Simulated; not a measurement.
Clean, relaxed (111) surface of Mo, space group Im-3m (No. 229) (top face towards +c; atoms held fixed, by place in the list: 1, 2, 3, 4):

```xyz
9
Lattice="4.4255 0.0000 0.0000 -2.2128 3.8326 0.0000 0.0000 0.0000 24.2268" Properties=species:S:1:pos:R:3 pbc="T T T"
Mo    2.2128    1.2775    8.5000
Mo    0.0000    2.5551    9.4034
Mo    0.0000    0.0000   10.3067
Mo    2.2128    1.2775   11.2101
Mo    0.0000    2.5551   12.1275
Mo    0.0000    0.0000   13.0217
Mo    2.2128    1.2775   14.0567
Mo    0.0000    2.5551   14.7529
Mo    0.0000    0.0000   15.4740
```

Method: DFT PBEsol, scalar-relativistic, plane waves, PAW. Settings: cutoff 420 eV, Γ-centred mesh 9×9×1 on the computed 9-atom cell, Gaussian smearing of 0.10 eV; no spin polarisation. The cell repeats along c with a dipole correction in the vacuum.

Mg (atom) is adsorbed on the top face, one adsorbate per 17.0 Å², and relaxed from 3 starting sites (fractions of a and b). E_ads counts from the clean slab and the free adsorbate (spin-polarised where it has unpaired electrons); negative means bound. Heights count from the highest slab atom after relaxation. Δφ is the top face's. Δp counts per cell along +c. Bonded neighbours lie within 1.25 times the sum of covalent radii (1.35 for H) and, on that scale, within 12 % of the closest. With the adsorbate the cell is lengthened along c to keep the vacuum.

```csv
start,ends at,E_ads (eV),height (Å),shortest contact,Δφ (eV),Δp (e·Å)
"top (Mo) at (0.00, 0.00)","(0.00, 0.00), 1 bonded neighbour (Mo)",-1.11,2.81,Mg–Mo 2.81 Å,-0.66,+0.062
"bridge (Mo-Mo) at (0.17, 0.33)","(0.33, 0.67), 1 bonded neighbour (Mo)",-2.06,1.97,Mg–Mo 2.73 Å,-0.57,+0.051
"top (Mo) at (0.33, 0.67)","(0.33, 0.67), 1 bonded neighbour (Mo)",-2.06,1.97,Mg–Mo 2.73 Å,-0.57,+0.051
```


Each end is the local minimum or symmetric point that its start leads to. The slab is only 7.2 Å thick, so the energies aren't converged with thickness.

Wall time of the runs, where recorded: PBEsol cell relaxation, 3 s on 2 threads; PBEsol single point, 30 s on one thread; PBEsol relaxation (4 runs, 9 to 10 atoms), 58 s to 6.8 min each on 2 threads. They ran on Intel Xeon 6975P-C (Granite Rapids) or Intel Xeon Platinum 8488C (Sapphire Rapids), where recorded. Launch command of the longest: `dft run input.yaml --threads 2 --pin off --max-ram 5120MiB --backend cpu --events-out ev --progress --plain --runs-dir out`. This isn't a like-for-like benchmark. Some hosts were shared, and the program was a development build.
